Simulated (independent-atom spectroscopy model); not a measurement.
# SrZn₂Sb₂: ion backscattering

Material: SrZn₂Sb₂, density 5.668 g/cm³ (from a cell in the Crystallography Open Database). Calculated for a thin film: kinematic factor at the mean atomic weight, Rutherford cross section in the laboratory frame with L'Ecuyer screening, area = atoms × cross section. Energy loss, isotope splitting and nuclear resonances are left out, resolution is ideal, and atoms about as light as the ion give no peak.

Conditions: 2.3 MeV ⁴He ions, scattering angle 150°.

```tsv
energy (keV)	assignment	relative intensity	kinematic factor	cross section (b/sr)
1830	Zn	34.6	0.7955	1.00
1939	Sr	27.8	0.8431	1.61
2034	Sb	100.0	0.8845	2.90
```

**Question.** How do the shares of the listed intensity compare with the atomic fractions?

**Answer.** Sb: 61.6 % of the intensity, 40.0 % of the atoms; Zn: 21.3 % of the intensity, 40.0 % of the atoms; Sr: 17.1 % of the intensity, 20.0 % of the atoms. The Rutherford cross section grows roughly as Z².
